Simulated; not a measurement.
Data:

SnSe2:
```cif
data_Se2Sn
_chemical_formula_sum 'Sn1 Se2'
_space_group_name_H-M_alt 'P 1'
_space_group_IT_number 1
_cell_length_a 3.84059
_cell_length_b 3.84059
_cell_length_c 6.00827
_cell_angle_alpha 90.000
_cell_angle_beta 90.000
_cell_angle_gamma 120.000
loop_
_space_group_symop_operation_xyz
  'x, y, z'
loop_
_atom_site_label
_atom_site_type_symbol
_atom_site_fract_x
_atom_site_fract_y
_atom_site_fract_z
_atom_site_occupancy
Sn1 Sn 0.00000 0.00000 0.00000 1
Se1 Se 0.33333 0.66667 0.26512 1
Se2 Se 0.66667 0.33333 0.73488 1
```

This is the PBE+D3(BJ)-relaxed structure.

Problem. All from DFT-PBE+D3(BJ) with PAW potentials, unless another level is named. Predict the Bader charges.

Solution. Sn +1.23, Se -0.61 e.

Space group P-3m1 (CdI2 type). Symmetry was held in the PBE+D3(BJ) relaxation; of distortions, only those at the zone centre were tested. Spin–orbit coupling is left out wherever it is not named.

Potentials: the later of the program's two PAW sets.
